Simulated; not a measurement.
Eu:
```yaml
crystal:
  lattice:
    - [-2.21276, 2.21276, 2.21276]
    - [2.21276, -2.21276, 2.21276]
    - [2.21276, 2.21276, -2.21276]
  atoms:
    - { symbol: Eu, position: [0.00000, 0.00000, 0.00000], spin: 7.8 }
```

Relaxed with r²SCAN+D4. Special points in fractions of this cell's reciprocal vectors: Γ (0.000, 0.000, 0.000); H (0.500, -0.500, 0.500); N (0.000, 0.000, 0.500); P (0.250, 0.250, 0.250).

Question: List the band energies nearest the Fermi level at these points for r²SCAN+D4 (plane waves, PAW).

Answer: In eV from the Fermi level; about four levels below and three above (degenerate sets whole), none deeper than 8.9 eV; points with the same levels are listed once.

```csv
k,below,above
Γ ↑,-0.59 -0.59 -0.59 -0.55,1.99 1.99 1.99
H ↑,-0.70 -0.70 -0.70 -0.50 -0.50 -0.50,4.90 4.90 4.90
N ↑,-0.59 -0.57 -0.57 -0.55,0.30 0.46 3.54
P ↑,-0.56 -0.56 -0.56 -0.18 -0.18 -0.18,4.35 4.35 4.38
Γ ↓,-3.09,3.27 3.27 3.27
H ↓,–,0.16 0.16 5.04 5.04 5.04
N ↓,-0.45,1.74 2.06 5.10
P ↓,–,1.35 1.35 1.35
```

Space group Im-3m (bcc (W type)). Symmetry was held in the r²SCAN+D4 relaxation. Magnetic state: ferromagnetic, chosen from 3 collinear starts compared on coarse meshes (ties went to the first, and starts can fall back to one state), not a proven ground state. Textbook magnetic order: helical. Caveat: open 4f shells can settle in a state that is not the lowest. Other orbital occupations within this spin state were not tried. No Hubbard U is applied. The pairwise dispersion correction was not fitted to metals. Scalar-relativistic: spin–orbit coupling is off unless named, which matters more the heavier the elements.

Potentials: the later of the program's two PAW sets.
